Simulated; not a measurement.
# MoS2: 97Mo nuclear quadrupole resonance

Cell: a computed structure from the Materials Project (it need not be an observed phase) whose atoms were relaxed with PBE, the cell held.

Space group P6_3/mmc (No. 194); a = 3.1854, c = 13.1784 Å, γ = 120.00°.

```csv
site,Wyckoff,site symmetry,x,y,z
Mo,2b,-6m2,0.0000,0.0000,0.2500
S,4f,3m.,0.3333,0.6667,0.3684
```

One atom of each set is listed.

All values are calculated (DFT, LDA, plane waves and PAW, scalar-relativistic, collinear spin, 420 eV cutoff, Γ-centred 11×11×3 k-points, Fermi–Dirac smearing 0.02 eV), not measured. Start moments as typed (μB): 2 on each Mo, none on the rest.

97Mo: I = 5/2, Q = 255.0 mb (year-2017 value). Static lattice, zero field.

Q: The simulated lines lie at 7.16, 14.3 MHz. What are |C_Q|, η and |V_zz| at Mo?

A: For I = 5/2 and η = 0 the lines are 3|C_Q|/20 and twice that; η pulls their ratio below 2. Here |C_Q| = 47.8 MHz, η = 0.00 and |V_zz| = 7.75 × 10²¹ V/m². The calculation gives V_zz negative; the lines don't show the sign. The site has 6 S at 2.41 Å.

An axis of threefold or higher order runs through Mo, so V_zz lies along it and η is zero.

At this cell the LDA pressure is -6 GPa, so with LDA the cell would shrink if it were relaxed. The largest force is 0.5 eV/Å, so the atoms aren't at the calculated equilibrium and relaxing them would move these values. Without spin–orbit coupling (the program notes it for Mo) the gradients can shift by some per cent, and by up to a factor of two, as the program warns. The start moments die out, and the run ends without spin.

Cost: the run behind this (6 atoms in its input) took 3.7 s of wall time on 4 threads of Intel Xeon 6975P-C (Granite Rapids), with a peak memory of 0.61 GiB. Launch command: `dft run input.yaml --threads 4 --pin off --max-ram 8192MiB --backend cpu --events-out ev --progress --plain --runs-dir out`. The host was shared with other jobs. The program was a development build.
